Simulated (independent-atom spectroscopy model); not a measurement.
# Ion backscattering of KFe₄Sb₁₂

Material: KFe₄Sb₁₂, density 7.339 g/cm³ (from a DFT-relaxed cell). Calculated for a thin film: kinematic factor at the mean atomic weight, Rutherford cross section in the laboratory frame with L'Ecuyer screening, area = atoms × cross section. Energy loss, isotope splitting and nuclear resonances are left out, resolution is ideal, and atoms about as light as the ion give no peak.

Conditions: 2.3 MeV ⁴He ions, scattering angle 150°.

| energy (keV) | assignment | relative intensity | kinematic factor | cross section (b/sr) |
| --- | --- | --- | --- | --- |
| 1567 | K | 1.1 | 0.6815 | 0.398 |
| 1759 | Fe | 8.6 | 0.7649 | 0.752 |
| 2034 | Sb | 100.0 | 0.8845 | 2.90 |

Q: How do the shares of the listed intensity compare with the atomic fractions?

A: Sb: 91.1 % of the intensity, 70.6 % of the atoms; Fe: 7.9 % of the intensity, 23.5 % of the atoms; K: 1.0 % of the intensity, 5.9 % of the atoms. The Rutherford cross section grows roughly as Z².
